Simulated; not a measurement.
An input:

Input:
```yaml
crystal:
  lattice:
    - [1.71834, -5.22494, 0.0]
    - [1.71834, 5.22494, 0.0]
    - [0.0, 0.0, 4.31267]
  atoms:
    - { symbol: Te, position: [0.639, 0.361, 0.25] }
    - { symbol: Pd, position: [0.918, 0.082, 0.25] }
    - { symbol: Te, position: [0.361, 0.639, 0.75] }
    - { symbol: Pd, position: [0.082, 0.918, 0.75] }
kpoints:
  mp_grid: { grid: [7, 7, 6] }
basis: { xc_grid: 2 }
hamiltonian:
  xc: pbe
  pseudopotentials: { paw: { folder: ./paw }, kind: paw }
scf:
  occupations: { method: gaussian, width: 0.05 }
relax:
  f_tol: 0.02
  max_steps: 150
  cell: {}
output: { eigenvalues: true }
```

Question: How many symmetry operations and irreducible k-points will the run report?

Answer: 8 operations, 64 of 294 k-points.

Question: With a cutoff of 420 eV, how many plane waves at Γ?

Answer: 1519.

It took very roughly 2.2 core-minutes on shared server cores.

Space group Cmcm. The start of the workflow was typed in or built on a structure type; neither database checked (COD, Materials Project) lists it. COD files the formula under space group No. 194, so this cell is another polymorph or a model. Whether it is the stable phase at ambient conditions was not checked. The PBE relaxation kept the symmetry of its start; whether a distortion lowers the energy is not shown. The run is not spin-polarised. Spin–orbit coupling is left out wherever it is not named.

Potentials: the earlier of the program's two PAW sets.

The program is a plane-wave DFT code.
